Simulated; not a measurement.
An elastic tensor (GPa, Voigt order, standard axes) from DFT-PBEsol with PAW potentials:

```
39.7  23.3  14.5   0.0   0.0   0.0
23.3  38.5  14.2   0.0   0.0   0.0
14.5  14.2  55.1   0.0   0.0   0.0
 0.0   0.0   0.0  12.9   0.0   0.0
 0.0   0.0   0.0   0.0  13.5   0.0
 0.0   0.0   0.0   0.0   0.0  48.4
```

Question: Pick the material that matches.
A) Si2N2O, Cmc2_1 (Si on 8b, N on 8b, O on 4a)
B) TiO2, Pbca (Ti on 8c, O on 8c, O on 8c)
C) KPH2O4, Fdd2 (Pearson symbol oF64)
D) SrMgF4, Cmc2_1 (Pearson symbol oS24)

Answer: C, KPH2O4, Fdd2 (Pearson symbol oF64)

The workflow started from a Materials Project entry (that database holds measured and hypothetical structures alike); the Crystallography Open Database files this formula in space group No. 43, but the cells were not matched. Whether it is the stable phase at ambient conditions was not checked. Symmetry was held in the PBEsol relaxation; whether a distortion lowers the energy is not shown.

Potentials: the earlier of the program's two PAW sets. The files were generated under PBE; for other functionals the program regenerates the frozen cores, and for LDA and PBEsol the local potential too.
